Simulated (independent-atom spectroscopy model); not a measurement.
## X-ray reflectivity of V / Ti / SiC

Model calculation of the specular X-ray reflectivity by Parratt recursion with Névot-Croce roughness and Henke factors; no beam divergence or background; θ is the grazing angle of incidence, not 2θ. Photon energy 8047.8 eV; layers from the top.

| layer | density (g/cm³) | thickness (nm) | roughness of its top (nm) |
| --- | --- | --- | --- |
| V | 5.98 | 6.1 | 0.11 |
| Ti | 3.93 | 29.9 | 0.45 |
| SiC | 3.21 | substrate | 0.55 |

(θ (°), log₁₀ R): (0.080, -0.02), (0.110, -0.03), (0.140, -0.04), (0.170, -0.05), (0.200, -0.07), (0.230, -0.09), (0.260, -0.14), (0.290, -0.31), (0.320, -0.52), (0.350, -0.66), (0.380, -0.86), (0.410, -0.95), (0.440, -1.09), (0.470, -1.28), (0.500, -1.39), (0.530, -1.50), (0.560, -1.71), (0.590, -1.89), (0.620, -1.99), (0.650, -2.15), (0.680, -2.41), (0.710, -2.56), (0.740, -2.64), (0.770, -2.82), (0.800, -3.00), (0.830, -2.95), (0.860, -2.93), (0.890, -3.01), (0.920, -3.01), (0.950, -2.93), (0.980, -2.92), (1.010, -2.98), (1.040, -3.00), (1.070, -2.97), (1.100, -3.00), (1.130, -3.09), (1.160, -3.16), (1.190, -3.17), (1.220, -3.23), (1.250, -3.35), (1.280, -3.46), (1.310, -3.50), (1.340, -3.57), (1.370, -3.72), (1.400, -3.84), (1.430, -3.86), (1.460, -3.91), (1.490, -4.01), (1.520, -4.04), (1.550, -3.99), (1.580, -3.98), (1.610, -4.02), (1.640, -4.00), (1.670, -3.95), (1.700, -3.94), (1.730, -3.98), (1.760, -3.99), (1.790, -3.97), (1.820, -3.99), (1.850, -4.05)

The reflectivity stays below one half from 0.29° on. Away from its ends the grid shows 5 minima deeper than 0.02 in log₁₀ R, and log₁₀ R is -4.0 at 1.85°.
